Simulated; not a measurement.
Computed with an electronic-structure code (plane waves, PAW, 600 eV cutoff): PBEsol, scalar-relativistic, no spin polarisation, 6×6×6 k-mesh, Gaussian smearing of 0.05 eV. The datasets are the program's generated set soft_2.

The calculation on XI, where X is one element, gave:

```json
{"Space group": "P4/mmm (No. 123)", "Conventional cell": "a = 4.566 Å, b = 4.566 Å, c = 4.592 Å, α = 90.00°, β = 90.00°, γ = 90.00°", "Volume": "47.87 Å³/atom", "Band gap": "3.40 eV", "Smallest direct gap": "3.40 eV", "Formation energy from the elements (0 K, uncorrected)": "-1.50 eV/atom", "Bulk modulus (Birch–Murnaghan)": "12.9 GPa", "Pressure derivative B0′": "5.4"}
```

Sites: X on 1a, I on 1d.

Q: Which element is X?
A. At
B. Ac
C. Ra
D. Fr

A: D. X is Fr, so the compound is FrI.

The cell came from substitution into a structure type; whether the compound takes it is for experiment to say.

Semilocal functionals underestimate band gaps, commonly by a third or more. These numbers lack spin–orbit coupling.

Wall-clock times with 2 atoms in the input, where recorded: PBEsol fixed-volume relaxation (4 runs), 8.6 to 9.2 s each; PBEsol single point, 17 s. They ran on 4 threads (processor not recorded). Each time covers all that its run computed. The program was a development build.
